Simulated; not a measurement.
CdIn$_{2}$Te$_{4}$:
```
CELL_PARAMETERS angstrom
     -3.18068     3.18068     6.29058
      3.18068    -3.18068     6.29058
      3.18068     3.18068    -6.29058
ATOMIC_POSITIONS crystal
  Cd 0.00000 0.00000 0.00000
  In 0.50000 0.50000 0.00000
  In 0.25000 0.75000 0.50000
  Te 0.40885 0.90397 0.04058
  Te 0.09603 0.13661 0.50488
  Te 0.86339 0.36828 0.95942
  Te 0.63172 0.59115 0.49512
```

Relaxed with r²SCAN. Special points in fractions of this cell's reciprocal vectors: Γ (0.000, 0.000, 0.000); X (0.000, 0.000, 0.500); P (0.250, 0.250, 0.250); N (0.000, 0.500, 0.000); M (0.500, 0.500, -0.500); S (0.314, 0.686, -0.314); S0 (-0.314, 0.314, 0.314); R (-0.128, 0.128, 0.500); G (0.500, 0.500, -0.128).

Q: List the band energies nearest the valence-band maximum at these points for r²SCAN (plane waves, PAW).

A: In eV from the valence-band maximum; about four levels below and three above (degenerate sets whole), none deeper than 8.9 eV; points with the same levels are listed once.

| k | below | above |
|---|---|---|
| Γ | -1.74 -1.74 -0.09 0.00 0.00 | 1.35 2.15 2.73 |
| X | -0.87 -0.62 -0.53 -0.46 | 1.68 1.78 3.27 |
| P | -0.89 -0.84 -0.61 -0.57 | 1.99 2.20 2.82 |
| N | -1.49 -1.22 -0.94 -0.49 | 2.65 2.92 3.69 |
| M | -1.24 -1.24 -0.85 -0.85 | 1.85 1.87 2.66 2.66 |
| S | -1.44 -1.26 -0.73 -0.52 | 2.27 2.80 3.23 |
| R | -0.96 -0.77 -0.65 -0.56 | 1.92 2.07 3.49 |

Space group I-4. The workflow started from a Materials Project entry (that database holds measured and hypothetical structures alike); the Crystallography Open Database files this formula in space group No. 82, but the cells were not matched. Whether it is the stable phase at ambient conditions was not checked. The cell was relaxed with r²SCAN under the symmetry of its start; whether a distortion lowers the energy is not shown. Scalar-relativistic: spin–orbit coupling is off unless named, which matters more the heavier the elements.

Potentials: the later of the program's two PAW sets.
